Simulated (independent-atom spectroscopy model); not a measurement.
# Microprobe k-ratios of Gd₂MgSe₄

Material: Gd₂MgSe₄, density 6.523 g/cm³ (from a DFT-relaxed cell). k-ratios are calculated against notional pure-element standards by Monte Carlo with 8000 tracks; absorption is included, secondary fluorescence is not, and H to Be give no line.

Beam 15 keV at normal incidence, take-off angle 40°.

| line | mass share (%) | k-ratio | k / mass fraction | escaping fraction | mean depth (nm) |
| --- | --- | --- | --- | --- | --- |
| Gd Lα | 48.0 | 0.444 | 0.92 | 0.96 | 200 |
| Mg Kα | 3.7 | 0.0271 | 0.73 | 0.49 | 280 |
| Se Lα | 48.2 | 0.323 | 0.67 | 0.49 | 280 |

Run: 0.48 s of CPU time on 1 thread of Intel(R) Xeon(R) Processor @ 2.60GHz (shared host), peak memory 0.87 GiB. The time includes the standards where they had not yet been cached.
